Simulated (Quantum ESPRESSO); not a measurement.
Field gradients of F2 from PBE PAW (JTH datasets; density from pw.x of a modified build of Quantum ESPRESSO, gradients reconstructed from it by a script), 22.5 Ha, k-mesh 9×9×4 through Γ:

```xyz
4
Lattice="2.6505 -1.5173 0.0000 2.6505 1.5173 0.0000 -2.1034 0.0000 6.7261" Properties=species:S:1:pos:R:3 pbc="T T T"
F      1.8312     0.0000     2.6962
F      1.3664     0.0000     4.0299
F      0.2451     0.0000     0.6632
F      2.9525     0.0000     6.0629
```
The geometry is a computed Materials Project entry, not a measured one. It is F2 in C2/m; whether this form has been observed was not checked. Stability against distortions was not tested. Forces on the atoms reach 0.18 eV/Å at this level.

Vzz is the sum of three terms, each taken along its main axis: the smooth valence density, the ions (nucleus and frozen core) with the augmentation charges of all other spheres, and the all-electron minus smooth density in the atom's own sphere. The split hangs on the datasets.  Cores are frozen. Against all-electron runs on small test molecules, this scheme's |Vzz| missed by −6 to +4 % (−29 % in KF) on F.

```
site             smooth valence density  ions and other spheres  own sphere  Vzz (a.u.)
---------------  ----------------------  ----------------------  ----------  ----------
F1 (atoms 1, 2)                   0.513                   0.558         ___         ___
F2 (atoms 3, 4)                   0.504                   0.565         ___         ___
```

Task: Complete the blanks.

Result: 
- F1 (atoms 1, 2), own sphere: 5.365
- F1 (atoms 1, 2), Vzz (a.u.): 6.435
- F2 (atoms 3, 4), own sphere: 5.354
- F2 (atoms 3, 4), Vzz (a.u.): 6.422
